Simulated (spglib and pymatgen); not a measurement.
## Ti$_{2}$AlN in P6₃/mmc

Space group P6₃/mmc (No. 194); a = b = 2.980 Å, c = 13.624 Å, α = β = 90.00°, γ = 120.00°

| atom | site | symmetry | x | y | z |
|---|---|---|---|---|---|
| Ti | 4f | 3m. | 0.3333 | 0.6667 | 0.0858 |
| Al | 2d | -6m2 | 0.6667 | 0.3333 | 0.2500 |
| N | 2a | -3m. | 0.0000 | 0.0000 | 0.0000 |

Expand the sites to the full conventional cell.

8 atoms, in fractional coordinates:

| atom | x | y | z |
|---|---|---|---|
| Ti | 0.3333 | 0.6667 | 0.0858 |
| Ti | 0.3333 | 0.6667 | 0.4142 |
| Ti | 0.6667 | 0.3333 | 0.5858 |
| Ti | 0.6667 | 0.3333 | 0.9142 |
| Al | 0.3333 | 0.6667 | 0.7500 |
| Al | 0.6667 | 0.3333 | 0.2500 |
| N | 0.0000 | 0.0000 | 0.0000 |
| N | 0.0000 | 0.0000 | 0.5000 |

Structure: Materials Project mp-4978, relaxed with DFT. (spglib and pymatgen; tolerance 0.01 Å.)
